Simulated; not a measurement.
BaB₂O₄ in space group R-3c (No. 167; Pearson symbol hR42) under volume change, the unnamed program at the r²SCAN level (PAW), shape and atoms relaxed at each volume.

| V (Å³/atom) | E − E(relaxed) (meV/atom) | P (GPa) | gap on the k-mesh (eV) |
|---|---|---|---|
| 12.950 | 14.7 | 3.82 | 5.45 |
| 13.377 | 6.4 | 2.45 | 5.31 |
| 13.804 | 1.6 | 1.17 | 5.19 |
| 14.231 | 0.0 | 0.00 | 5.08 |
| 14.658 | 1.5 | -1.07 | 4.99 |
| 15.085 | 5.6 | -2.04 | 4.90 |
| 15.512 | 12.1 | -2.85 | 4.82 |

Problem. What does a third-order Birch–Murnaghan fit give for V₀, B₀ and B′?

Solution. V₀ = 14.23 Å³/atom, B₀ = 36.8 GPa, B′ = 2.2.

Problem. How does the gap respond to pressure near equilibrium?

Solution. dE_g/d ln V ≈ -3.4 eV, so dE_g/dP = −(dE_g/d ln V)/B₀ ≈ 93 meV/GPa (for the gap sampled on this mesh).

The workflow started from a Materials Project entry (that database holds measured and hypothetical structures alike); the Crystallography Open Database files this formula in space group No. 167, but the cells were not matched. Its standing as an ambient phase is unchecked. Symmetry was held in the r²SCAN relaxation; its stability against distortions is not shown here. Scalar-relativistic: spin–orbit coupling is off unless named, which matters more the heavier the elements.

Potentials: the later of the program's two PAW sets.
